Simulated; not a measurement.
## Calculated with an electronic-structure code: GaAs₃, settings compared

The command:

```bash
dft run input.yaml --threads 1 --pin off --max-ram 2560MiB --backend cpu --events-out ev --progress --plain --runs-dir out
```

input.yaml:

```yaml
crystal:
  lattice:
    - [4.406115, 0.0, 0.0]
    - [0.0, 4.406115, 0.0]
    - [0.0, 0.0, 4.406115]
  atoms:
    - { symbol: As, position: [0.0, 0.5, 0.5] }
    - { symbol: As, position: [0.5, 0.0, 0.5] }
    - { symbol: As, position: [0.5, 0.5, 0.0] }
    - { symbol: Ga, position: [0.0, 0.0, 0.0] }
  symmetry: { tolerance: 0.0003 }
kpoints:
  mp_grid: { grid: [4, 4, 4], shift: [0, 0, 0] }
magnetization:
  spin_polarized: false
scf:
  occupations: { method: gaussian, width: 0.0133 }
hamiltonian:
  pseudopotentials: { kind: paw }
  xc: r2scan
basis:
  ecutwfc: 500
output:
  forces: true
  stress: true
  eigenvalues: true
  write_density: true
  write_potential: true
  elf: true
  volumetric_format: npy
```

Origin of the cell: a known structure type with other elements, at an estimated volume, so it need not be a known compound.

Output of this run (shortened):

```
SCF iter   1: F=—  HF=-18381.774306 eV  Δρ=6.84e-3  dr2=2.98e-2  dr2_τ=7.82e-4
SCF iter   2: F=—  HF=-18381.780943 eV  Δρ=2.85e-3  dr2=9.19e-3  dr2_τ=5.28e-5  defer=13
SCF iter   3: F=—  HF=-18381.780974 eV  Δρ=1.58e-3  dr2=2.49e-3  dr2_τ=1.15e-5  defer=13
SCF iter   4: F=—  HF=-18381.781063 eV  Δρ=3.64e-4  dr2=9.48e-5  dr2_τ=1.70e-6  defer=13
SCF iter   5: F=—  HF=-18381.781069 eV  Δρ=1.68e-4  dr2=2.38e-5  dr2_τ=2.58e-7  defer=13
SCF iter   6: F=—  HF=-18381.781089 eV  Δρ=3.92e-5  dr2=1.39e-6  dr2_τ=1.57e-8  defer=13
SCF iter   7: F=-18381.781091 eV  HF=-18381.781091 eV  Δρ=6.38e-6  dr2=3.35e-8  dr2_τ=3.16e-10
SCF 1 converged in 7 iterations: F = -18381.781091 eV  dr2 = 3.35e-8
SCF converged after 7 iterations
Free energy (F): -18381.781091 eV
Harris-Foulkes:  -18381.781091 eV  (|F-HF|=1.53e-8)
Internal energy: -18381.779684 eV  (E = F + TS)
E sigma→0 (E₀):  -18381.780387 eV
Entropy (-TS):   -0.001407 eV (-0.352 meV/atom)
Fermi energy:    9.522716 eV
--- Per-component energies (eV) ---
  E_band       = -792.991056
  E_kinetic    = 413.597926
  E_local      = -6564.750174  (includes V_loc(G=0)·N_el)
  E_nonlocal   = -1588.398945
  E_hartree    = 3494.579194
  E_xc         = -281.144895
  E_vxc        = -308.539861  (∫ρ·V_xc dr)
  E_paw        = -7538.892217  (= ΣΔE_a)
  E_vpaw       = 248.891495  (= ΣTr[D̂ρ^β])
  E_aug_tail   = -0.000058  (compensation charges beyond the density's cutoff)
  E_vtau       = 17.048472  (kinetic-family band-sum trace: ∫τ·v_τ [+ j·A + Jᵃ·Aᵃ] dr)
  E_ewald      = -6311.745222
  E_core_change = -5.025293  (= ΣΔE_core)
  E_smearing   = -0.001407  (= −TS)
  Σ components = -18381.781091   (vs F -18381.781091, Δ=0.00e0)
--- Forces (eV/Å), atoms counted from 1 ---
  atom   1  As     0.000000     0.000000     0.000000
  atom   2  As     0.000000     0.000000     0.000000
  atom   3  As     0.000000     0.000000     0.000000
  atom   4  Ga    -0.000000     0.000000     0.000000
  max |Σ_I F_I| component: 0.0 eV/Å
--- Stress (GPa, compression-positive) ---
       -6.247750       0.000000       0.000000
       -0.000000      -6.247750       0.000000
        0.000000       0.000000      -6.247750
  P = ⅓ Tr σ = -6.2478 GPa (-62.478 kbar)
```

The same input was run again with these changes:

1. `hamiltonian.xc` r2scan → pbe0; `crystal.symmetry` { tolerance: 0.0003 } → { detect: false }; `accuracy` default → high
2. `scf.initial_density.chi_scale` default → 0.3; `scf.mixing.algorithm` default → msr1; `scf.mixing.beta` default → 0.9
3. `hamiltonian.hubbard` default → { sites: [{ species: Ga, l: p, u_eff: 20.0 }] }; `scf.max_iter` default → 75

```tsv
run	end	SCF iterations	P (GPa)	max force component (eV/Å)	moment (μB)	ΔE(σ→0) (meV/atom)
base	converged	7	-6.25	0.000	–	0
1	cut by time	73	–	–	–	–
2	converged	9	-6.25	0.000	–	0.00
3	converged	9	5.38	0.000	–	–
```

Energies are compared only where functional, datasets, charge and starting cell are the same.

Not properties of the system: run 3 (an enormous U).

Caveats of the base run: the k mesh is coarse if the cell is a metal.

The base run took 3.5 s of wall time on 1 CPU thread(s) of a shared host, from the program's own first density.
